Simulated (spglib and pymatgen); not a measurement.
```yaml
crystal:
  lattice:
    - [2.99140, 0.00000, 0.00000]
    - [-1.49570, 2.59063, 0.00000]
    - [0.00000, 0.00000, 3.26254]
  atoms:
    - { symbol: Al, position: [0.00000, 0.00000, 0.00000] }
    - { symbol: B, position: [0.66667, 0.33333, 0.50000] }
    - { symbol: B, position: [0.33333, 0.66667, 0.50000] }
```

Q: Find the space group, the conventional cell and the occupied Wyckoff positions.

A: Hexagonal, point group 6/mmm, Pearson symbol hP3; the primitive cell holds 3 atoms. Sites, in one of the equivalent choices of origin:

Space group P6/mmm (No. 191); a = b = 2.991 Å, c = 3.263 Å, α = β = 90.00°, γ = 120.00°

```csv
atom,site,symmetry,x,y,z
Al,1a,6/mmm,0.0000,0.0000,0.0000
B,2d,-6m2,0.3333,0.6667,0.5000
```

Coordinates from mp-944 of the Materials Project (computed, not measured). Analysis: spglib and pymatgen, 0.01 Å.
